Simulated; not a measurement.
# Na₃TaO₄: competing structures

Computed with DFT PBE, scalar-relativistic, plane waves, PAW. All cells share a 420 eV cutoff and Γ-centred k meshes spaced at most about 0.3 Å⁻¹ (2π included). No spin polarisation.

Energies over the elements count from the elements' standard structures at the same level (O₂ as a molecule), with no fitted energy shifts.

All energies are static (0 K, no zero-point motion). The comparison covers the computed candidates alone. These runs have no spin–orbit coupling, which can matter for Ta. Kohn–Sham gaps at this level usually fall short of measured ones.

Invented guesses were relaxed alike, and ends that match in structure were merged. ΔE counts from the first row. Coordination counts O atoms around Na and Ta (those within 1.25 times the shortest such distance or 1.15 times the sum of covalent radii, 1.27 where that leaves under three; a plus sign parts nearer from farther groups; a slash parts the counts of unlike sites). The ends were matched against large subsets of the Crystallography Open Database and the Materials Project, so a missing match doesn't prove that a structure is unreported.

| # | reached from | type and space group | atoms | Å³/atom | coordination | ΔE (meV/atom) | gap on mesh (eV) | in databases |
| --- | --- | --- | --- | --- | --- | --- | --- | --- |
| 1 | a cell proposed by chemical analogy | P2/c (No. 13) | 16 | 12.6 | Na 2+4/4+2/6, Ta 6 | 0 | 4.67 | no match |
| 2 | a relaxed cell, shaken at random and relaxed again | Cm (No. 8) | 8 | 12.8 | Na 5/6, Ta 4+2 | 89 | 3.20 | no match |
| 3 | a cell proposed by chemical analogy | Cmmm (No. 65) | 8 | 12.4 | Na 6, Ta 6 | 94 | 2.29 | no match |
| 4 | Na3SbSe4 type (I-43m) | I-43m (No. 217) | 8 | 14.2 | Na 4+4, Ta 4 | 158 | 3.92 | no match |

The lowest: Space group P2/c (No. 13), monoclinic, a = 5.838 Å, b = 6.641 Å, c = 5.497 Å, β = 109.5°. Na on its first site has 6 O at 2.38–2.41 Å, 3 Ta at 3.18–3.20 Å, 8 Na at 3.19–3.38 Å and 1 Ta at 3.44 Å; Na on its second site is surrounded by 2 O at 2.28 Å, 4 O at 2.62–2.66 Å, 10 Na at 3.17–3.34 Å and 2 Ta at 3.33 Å; Na on its third site is surrounded by 4 O at 2.33–2.34 Å, 2 O at 2.63 Å, 8 Na at 3.19–3.38 Å and 4 Ta at 3.28–3.40 Å; around Ta lie 2 O at 1.91 Å, 2 O at 2.03 Å, 2 O at 2.18 Å, 10 Na at 3.18–3.44 Å and 2 Ta at 3.32 Å; O on its first site has 1 Ta at 2.03 Å, 1 Ta at 2.18 Å, 2 Na at 2.34–2.39 Å, 1 O at 2.61 Å and 2 Na at 2.62–2.63 Å; 1 more site not described. Its energy over the elements is −2.285 eV/atom. Whether it is stable depends on the other phases of the system, which aren't compared here. An observed structure of this formula, if there is one, may be missing.

```xyz
16
Lattice="5.8377 0.0000 0.0000 0.0000 6.6412 0.0000 -1.8361 0.0000 5.1817" Properties=species:S:1:pos:R:3 pbc="T T T"
Na   -1.3771    2.5160    3.8863
Na   -0.4590    4.1252    1.2954
Na    1.5418    4.1078    3.8863
Na    1.5418    0.8114    3.8863
Na    2.4598    2.5334    1.2954
Na    2.4598    5.8299    1.2954
Ta   -0.4590    0.9267    1.2954
Ta   -1.3771    5.7145    3.8863
O     3.7954    0.6563    2.5401
O     1.1242    0.6563    0.0507
O     4.4511    2.2098    0.2287
O     0.4685    2.2098    2.3622
O     0.2062    5.9849    2.6416
O     2.8773    5.9849    5.1310
O     3.5331    4.4314    2.8195
O    -0.4496    4.4314    4.9531
```

The second: Space group Cm (No. 8), monoclinic, a = 9.486 Å, b = 6.628 Å, c = 3.246 Å, β = 90.3°. Na on a site of symmetry 1 is surrounded by 6 O at 2.32–2.43 Å, 8 Na at 3.16–3.50 Å, 2 Ta at 3.19–3.20 Å and 2 Ta at 3.44–3.48 Å; around Na on a site of symmetry m lie 5 O at 2.48–2.55 Å, 1 O at 3.12 Å, 8 Na at 3.16–3.41 Å and 2 Ta at 3.34 Å; around Ta lie 4 O at 1.92–1.94 Å, 2 O at 2.41 Å, 10 Na at 3.19–3.48 Å, 2 Ta at 3.25 Å and 2 O at 3.48–3.50 Å; O on a site of symmetry m has 1 Ta at 1.92 Å and 4 Na at 2.32–2.37 Å; 2 more sites not described. Counting O atoms around Na and Ta, the first has Na 2+4/4+2/6, Ta 6 and the second has Na 5/6, Ta 4+2. Cells relaxed within their symmetry can be saddle points. Some candidate types were left out of the draw beforehand, so a known form may be missing.
